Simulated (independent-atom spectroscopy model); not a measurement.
Simulated ion backscattering from a thin film (Rutherford cross sections with L'Ecuyer screening, mean atomic weights, no energy loss or resonances); ideal resolution, and atoms about as light as the ion give no peak. Conditions: 3 MeV ⁷Li ions, scattering angle 150°.

Question: Which composition gives this spectrum?

| energy (keV) | relative intensity |
| --- | --- |
| 2488 | 83.7 |
| 2644 | 100.0 |

In this model the signal per atom, relative to the largest, is 0.502 for the peak at 2488, 1.00 for the peak at 2644.

A. Ce₅Pb₃
B. Ce₁₀Pb
C. CePb₃
D. Ce₃Pb

Answer: A. Assignments: 2488 Ce, 2644 Pb. Intensity over signal per atom gives Ce 83.7/0.502 ≈ 170, Pb 100.0/1.00 ≈ 100, in the ratio 5 : 3.
